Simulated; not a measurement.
Level of theory: DFT, PBE, scalar-relativistic, no spin polarisation; plane waves to 420 eV with PAW datasets, Γ-centred 12×12×6 mesh, 0.05 eV Gaussian smearing. The datasets are the program's generated set soft_2.

A crystal of composition XF2, relaxed at this level of theory, gives this pattern between 10° and 80°.

Cu Kα1 powder pattern (kinematic, no thermal factors).
2θ (°) (relative intensity): 14.50 (100), 29.23 (13), 30.60 (44), 34.01 (84), 42.83 (52), 44.48 (7), 54.38 (15), 54.96 (21), 56.60 (20), 60.62 (4), 62.94 (11), 63.70 (6), 65.72 (13), 69.43 (10), 71.59 (12), 72.80 (10), 78.23 (1)

Problem. Which lattice and cell does the pattern come from?

Solution. Trigonal, space group P-3m1 (No. 164), a = 3.371 Å, b = 3.371 Å, c = 6.105 Å, α = 90.00°, β = 90.00°, γ = 120.00°. The line positions fix the lattice at most, not the space group, and lines under 1 % of the strongest aren't listed; this is the group of the computed cell.

A compound XF2 has these computed properties.

```
Band gap                                              : zero (metallic)
Density of states at the Fermi level                  : 0.54 states/(eV·atom)
Bader charges                                         : X 1.56; F -0.78 e
f electrons (orthogonalised atomic orbitals)          : X 0.65
Formation energy from the elements (0 K, uncorrected) : -2.91 eV/atom
```

Sites: X on 1a, F on 2d.

Problem. Which element is X?
A. Ac
B. Pa
C. Th
D. Ra

Solution. C. X is Th, so the compound is ThF2.

This is a trial structure made by placing the elements on a prototype's sites, so it needn't be the stable form.

No spin–orbit coupling, a notable omission for heavy elements. Compounds of this kind are often insulators, so the metal found may come from the functional, which lacks a U or exact exchange, or from the structure.

Wall times with 3 atoms in the input, where recorded: PBE fixed-volume relaxation (7 runs), 19 to 25 s each; PBE single point, 27 s. They ran on 2 threads (processor not recorded). The times give a sense of scale, and aren't a controlled comparison. The program was a development build.
